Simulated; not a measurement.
# Calculated with an electronic-structure code: YbB, settings compared

Input:

```yaml
crystal:
  lattice:
    - [2.46034373, 2.46034373, 4.92068747]
    - [-2.46034373, 2.46034373, 0.0]
    - [2.46034373, 2.46034373, 0.0]
  atoms:
    - { symbol: B, position: [0.0, 0.5, 0.5] }
    - { symbol: B, position: [0.5, 0.0, 0.5] }
    - { symbol: Yb, position: [0.0, 0.0, 0.0] }
    - { symbol: Yb, position: [0.5, 0.5, 0.0] }
kpoints:
  mp_grid: { grid: [6, 6, 6], shift: [0, 0, 0] }
magnetization:
  spin_polarized: true
scf:
  occupations: { method: methfessel_paxton, width: 0.0426 }
hamiltonian:
  pseudopotentials: { kind: paw }
  xc: pbe
  hubbard:
    projectors: all-electron-ortho-atomic
    sites: [{ species: Yb, l: f, u_eff: 2.85 }]
basis:
  ecutwfc: 420
output:
  forces: true
  stress: true
  eigenvalues: true
```

Launch command:

```bash
dft run input.yaml --threads 1 --pin off --max-ram 2560MiB --backend cpu --events-out ev --progress --plain --runs-dir out
```

Origin of the cell: a known structure type with other elements, at an estimated volume, so it need not be a known compound.

Output of this run (shortened):

```
SCF iter   1: F=—  HF=-27899.017445 eV  Δρ=1.01e-1  dr2=4.43e0  dr2_m=2.36e0  M=-0.701 μB ∫|m|=0.701 μB  defer=2
SCF iter   2: F=—  HF=-27897.925843 eV  Δρ=5.39e-2  dr2=1.14e0  dr2_m=1.03e0  M=-0.514 μB ∫|m|=0.588 μB
SCF iter   3: F=—  HF=-27897.964350 eV  Δρ=4.14e-2  dr2=1.16e0  dr2_m=2.13e-1  M=-0.438 μB ∫|m|=0.736 μB
SCF iter   4: F=—  HF=-27897.357001 eV  Δρ=2.87e-3  dr2=1.27e-2  dr2_m=3.19e-4  M=-0.406 μB ∫|m|=0.708 μB  defer=1
SCF iter   5: F=—  HF=-27897.459514 eV  Δρ=2.24e-2  dr2=4.81e-3  dr2_m=2.39e-1  M=0.013 μB ∫|m|=0.207 μB
[… 15 lines left out …]
SCF iter   7: F=—  HF=-27897.465245 eV  S|Δr|=    0.00e0  Δρ=1.05e-4  dr2=1.74e-5  dr2_m=4.88e-8  M=0.001 μB ∫|m|=0.001 μB  defer=252
SCF iter   8: F=—  HF=-27897.465244 eV  S|Δr|=    0.00e0  Δρ=8.67e-6  dr2=1.73e-8  dr2_m=2.42e-8  M=0.001 μB ∫|m|=0.001 μB
SCF iter   9: F=—  HF=-27897.465244 eV  S|Δr|=    0.00e0  Δρ=1.45e-5  dr2=2.58e-7  dr2_m=6.59e-9  M=0.000 μB ∫|m|=0.000 μB
SCF iter  10: F=-27897.465244 eV  HF=-27897.465244 eV  S|Δr|=    0.00e0  Δρ=3.96e-6  dr2=1.44e-8  dr2_m=7.57e-10  M=0.000 μB ∫|m|=0.000 μB
SCF iter  11: F=-27897.465244 eV  HF=-27897.465244 eV  S|Δr|=    0.00e0  Δρ=1.31e-6  dr2=3.30e-9  dr2_m=4.91e-12  M=-0.000 μB ∫|m|=0.000 μB
SCF 1 converged in 11 iterations: F = -27897.465244 eV  dr2 = 3.30e-9
this state was not tested for a lower state beside it, because cold or Methfessel-Paxton smearing, or corrected tetrahedra, fill the levels in a way that the test cannot read (fill_not_monotonic; see scf.lower_state_search)
SCF converged after 25 iterations (14 of them in the search for the orbital order of the open f shells)
Magnetization: -0.0000 μB (27.0000 up, 27.0000 down)
Absolute magnetization: 0.0000 μB (∫|ρ↑−ρ↓|, with the PAW one-centre terms)
Spin contamination: 0.0000 ħ² per cell (⟨S²⟩ above its minimum at these occupations)
Per-site moments (μB) at R_I (Å): [(-5.305e-7, 1.014892), (-5.305e-7, 1.014892), (-5.465e-7, 1.014892), (-5.465e-7, 1.014892)]
Free energy (F): -27897.465244 eV
Harris-Foulkes:  -27897.465244 eV  (|F-HF|=3.65e-9)
Internal energy: -27897.466370 eV  (E = F + TS)
E sigma→0 (E₀):  -27897.465526 eV
Entropy (-TS):   0.001126 eV (0.282 meV/atom)
Fermi energy:    14.538960 eV
--- Per-component energies (eV) ---
  E_band       = 257.245183
  E_kinetic    = 835.151516
  E_local      = -11139.142759  (includes V_loc(G=0)·N_el)
  E_nonlocal   = 1082.986987
  E_hartree    = 4877.373459
  E_xc         = -403.169864
  E_vxc        = -499.308036  (∫ρ·V_xc dr)
  E_hubbard    = 1.195625  (on-site DFT+U / exact-exchange correction)
  E_vhub       = -36.271567  (the Hubbard potential's part of the band-sum identity)
  E_paw        = -14843.765767  (= ΣΔE_a)
  E_vpaw       = 259.090124  (= ΣTr[D̂ρ^β])
  E_aug_tail   = 0.000001  (compensation charges beyond the density's cutoff)
  E_ewald      = -8308.095569
[… 4 lines left out …]
  atom   1  B      0.000000    -0.000000    -0.000000
  atom   2  B      0.000000    -0.000000     0.000000
  atom   3  Yb     0.000000     0.000000     0.000000
  atom   4  Yb     0.000000     0.000000     0.000000
  max |Σ_I F_I| component: 0.0 eV/Å
--- Stress (GPa, compression-positive) ---
       23.902952      -0.000000       0.000000
        0.000000      23.902952      -0.000000
        0.000000       0.000000      24.615556
  P = ⅓ Tr σ = 24.1405 GPa (241.405 kbar)
Occupation matrices written to <dir>
```

The same input was run again with these changes:

1. `kpoints.mp_grid.shift` [0, 0, 0] → [0.5, 0.5, 0.5]; `hamiltonian.xc` pbe → lda
2. `scf.eigensolver.kind` default → davidson; `scf.mixing.preconditioner` default → none; `scf.lower_state_search` default → full
3. `hamiltonian.dispersion` default → d3bj
4. `magnetization` { spin_polarized: true } → { spin_polarized: true, spin_orbit: true }; `hamiltonian.pseudopotentials` { kind: paw } → { kind: nc }; `scf.max_iter` default → 80; typed moments: none

```tsv
run	end	SCF iterations	P (GPa)	max force component (eV/Å)	moment (μB)	ΔE(σ→0) (meV/atom)
base	converged	25	24.14	0.000	0.00	0
1	converged	26	15.96	0.000	0.00	–
2	converged	58	24.14	0.000	0.00	0.00
3	converged	25	20.15	0.000	0.00	–
4	input refused	0	–	–	–	–
```

Energies are compared only where functional, datasets, charge and starting cell are the same.

Caveats of the base run: no spin-orbit coupling, though heavy elements are present; the k mesh is coarse if the cell is a metal.

The base run ran for 45 s on 1 thread of Intel(R) Xeon(R) Platinum 8488C (Sapphire Rapids) (shared host), peak memory 0.54 GiB, from the program's own first density.
